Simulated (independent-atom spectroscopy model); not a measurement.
# X-ray reflectivity of Hf / In / TaN / MgO / Si

Simulated: specular X-ray reflectivity by Parratt recursion with Névot-Croce roughness and Henke factors; no beam divergence or background; θ is the grazing angle of incidence, not 2θ. Photon energy 8047.8 eV; layers from the top.

| layer | density (g/cm³) | thickness (nm) | roughness of its top (nm) |
| --- | --- | --- | --- |
| Hf | 13.15 | 26.3 | 0.14 |
| In | 7.27 | 5.49 | 0.95 |
| TaN | 12.81 | 2.51 | 0.84 |
| MgO | 3.2 | 3.97 | 0.73 |
| Si | 2.33 | substrate | 0.96 |

```tsv
θ (°)	log₁₀ R
0.08	-0.01
0.11	-0.02
0.14	-0.02
0.17	-0.03
0.2	-0.03
0.23	-0.04
0.26	-0.05
0.29	-0.06
0.32	-0.07
0.35	-0.08
0.38	-0.11
0.41	-0.15
0.44	-0.24
0.47	-0.53
0.5	-0.85
0.53	-0.84
0.56	-1.39
0.59	-1.34
0.62	-1.14
0.65	-1.60
0.68	-2.12
0.71	-1.51
0.74	-1.59
0.77	-2.28
0.8	-2.16
0.83	-1.86
0.86	-2.11
0.89	-2.60
0.92	-2.23
0.95	-2.16
0.98	-2.60
1.01	-2.81
1.04	-2.33
1.07	-2.34
1.1	-2.85
1.13	-3.14
1.16	-2.57
1.19	-2.53
1.22	-2.91
1.25	-3.35
```

The reflectivity stays below one half from 0.47° on. Away from its ends the grid shows 6 minima deeper than 0.02 in log₁₀ R, and log₁₀ R is -3.3 at 1.25°. Above the critical angle this step would barely resolve the fastest fringes.
